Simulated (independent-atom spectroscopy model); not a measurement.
**Angle-resolved photoemission from 0.53 nm V on SiO₂**

Simulated: angle-resolved photoelectron peak ratio of a uniform film on a substrate, with effective attenuation lengths from TPP-2M inelastic mean free paths (nominal band gaps) corrected for elastic scattering by the single-scattering albedo, Dirac-Hartree-Slater cross sections, magic-angle geometry in the dipole approximation. Angles are from the surface normal. Film V (5.39 g/cm³) on SiO₂ (2.2 g/cm³), photon energy 9251.7 eV, peaks V 1s (film) and Si 1s (substrate).

Attenuation lengths: 5.16 nm for the film peak in the film, 9.35 nm for the substrate peak in the film and 15.2 nm in the substrate.

The ratio is R = R∞·[1 − exp(−d/(L_f cos θ))]/exp(−d/(L_s cos θ)), with L_f and L_s the first two lengths and R∞ = 6.166 the ratio of the bulk signals, which holds the third.

| emission angle (°) | film/substrate ratio |
| --- | --- |
| 0 | 0.636 |
| 10 | 0.646 |
| 20 | 0.678 |
| 30 | 0.736 |
| 40 | 0.832 |
| 45 | 0.902 |
| 50 | 0.994 |
| 55 | 1.11 |
